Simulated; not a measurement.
**Sb₂Pt: do the settings matter for the field gradients?**

Cell: a COD entry (the entry's cell lengths or inner coordinates differ somewhat from later room-temperature determinations).

Space group Pa-3 (No. 205); a = 6.4400 Å.

| site | Wyckoff | site symmetry | x | y | z |
| --- | --- | --- | --- | --- | --- |
| Sb | 8c | .3. | 0.3750 | 0.3750 | 0.3750 |
| Pt | 4a | .-3. | 0.0000 | 0.0000 | 0.0000 |

One atom of each set is listed.

Reference run. Method: Kohn–Sham DFT, PBE, plane waves and PAW, scalar-relativistic, 420 eV cutoff, Γ-centred 5×5×5 k-points, Fermi–Dirac smearing 0.05 eV.

(1) The input is changed as follows: `hamiltonian.hubbard`: not typed → {sites: [{species: Pt, l: d, u_eff: 8.0}], double_counting: fll}; `scf.initial_density.chi_scale`: not typed → 0.1. What happens to V_zz (10²¹ V/m²) and η?

Answers

(1) 

```tsv
site	V_zz reference	η reference	V_zz changed	η changed
Sb	6.33	0.00	1.21	0.00
Pt	-6.99	0.00	-2.92	0.00
```

The largest change of V_zz is on Sb, from 6.33 to 1.21. In per cent, |V_zz| changes by -81 on Sb, -58 on Pt (all sites that start above 2). SCF iterations: 7 and 9. New warnings: filled band counts differ across k points.

On the reference run: At this cell the PBE pressure is 6 GPa, so with PBE the cell would grow if it were relaxed. The run finds no gap above 0.1 eV (a metal, or nearly one), so the gradients can move by 10 % or more with the k-mesh. Spin–orbit coupling is left out, which by the program's warning shifts gradients at and beside heavy atoms such as Pt by some per cent, and by up to a factor of two. With these PAW files V_zz is typically within 2 to 3 % of all-electron values, but misses above 10 % occur on Sb.

Timing: of two timed runs behind this (inputs of 12 atoms), the shorter took 57 s of wall time and the longer 82 s, on one thread of Arm Neoverse N1. Launch command: `dft run input.yaml --threads 1 --pin off --max-ram 3072MiB --backend cpu --events-out ev --progress --plain --runs-dir out`. The hosts were shared with other jobs. The program was a development build.
